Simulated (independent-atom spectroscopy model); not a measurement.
Calculated for a thin film: kinematic factor at the mean atomic weight, Rutherford cross section in the laboratory frame with L'Ecuyer screening, area = atoms × cross section. Energy loss, isotope splitting and nuclear resonances are left out, resolution is ideal, and atoms about as light as the ion give no peak. Conditions: 2 MeV ⁴He ions, scattering angle 120°.

Problem. Which composition gives this spectrum?

```csv
energy (keV),relative intensity
619,1.1
1780,100.0
1861,56.8
```

In this model the signal per atom, relative to the largest, is 0.00463 for the peak at 619, 0.440 for the peak at 1780, 1.00 for the peak at 1861.

A. ErB₄Rh
B. ErBRh₃
C. ErB₄Rh₄
D. ErB₂Rh₃

Solution. C. Assignments: 619 B, 1780 Rh, 1861 Er. Intensity over signal per atom gives B 1.1/0.00463 ≈ 230, Rh 100.0/0.440 ≈ 230, Er 56.8/1.00 ≈ 57, in the ratio 4 : 4 : 1.
